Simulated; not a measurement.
NaNbO3 in space group Pnma (No. 62; Na on 4c, Nb on 4a, O on 4c, O on 8d) is relaxed with DFT-PBEsol with PAW potentials. What lattice parameters of the conventional cell result?

a = 5.523 Å, b = 7.775 Å, c = 5.460 Å.

Give the free coordinates with the occupied sites.

In one choice of origin and axes:

```json
[
 {"atom": "Na", "site": "4c", "symmetry": ".m.", "x": "0.0242", "y": "0.7500", "z": "0.4958"},
 {"atom": "Nb", "site": "4a", "symmetry": "-1", "x": "0.0000", "y": "0.0000", "z": "0.0000"},
 {"atom": "O", "site": "4c", "symmetry": ".m.", "x": "0.0132", "y": "0.2500", "z": "0.0674"},
 {"atom": "O", "site": "8d", "symmetry": "1", "x": "0.2136", "y": "0.0345", "z": "0.7127"}
]
```

Is it a metal or does it have a gap at this level?

A gap of 2.05 eV.

Symmetry was held in the PBEsol relaxation. The run is not spin-polarised. Spin–orbit coupling is left out wherever it is not named.

Potentials: the later of the program's two PAW sets.
